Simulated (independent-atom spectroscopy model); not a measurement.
KLiBeF₄: microprobe k-ratios

Material: KLiBeF₄, density 2.332 g/cm³ (from a DFT-relaxed cell). Simulated microprobe data: single-scattering Monte Carlo (8000 tracks, Dirac elastic cross sections, Joy-Luo stopping), k-ratios against notional pure-element standards, absorption on the way out, no fluorescence or Coster-Kronig feeding. H to Be give no line. Absorption of lines under 1 keV comes from tables that are poor there, so their k-ratios are uncertain by tens of per cent; lines near an edge of the matrix are ill-defined too.

Input settings:

```yaml
task: "epma"
elements: ["K", "Li", "Be", "F"]
counts: [1, 1, 1, 4]
density: 2.332   # g/cm^3
beam_energy: 10.0   # keV
take_off_angle: 52.5   # deg
```

Beam 10 keV at normal incidence, take-off angle 52.5°.

```
line  mass share (%)  k-ratio  k / mass fraction  escaping fraction  mean depth (nm)
K Kα            29.8    0.273               0.92               0.98              330
F Kα            58.0    0.423               0.73               0.64              430
```

Run: 0.35 s of CPU time on 1 thread of Intel(R) Xeon(R) Processor @ 2.60GHz (shared host), peak memory 0.87 GiB. The time includes the standards where they had not yet been cached.
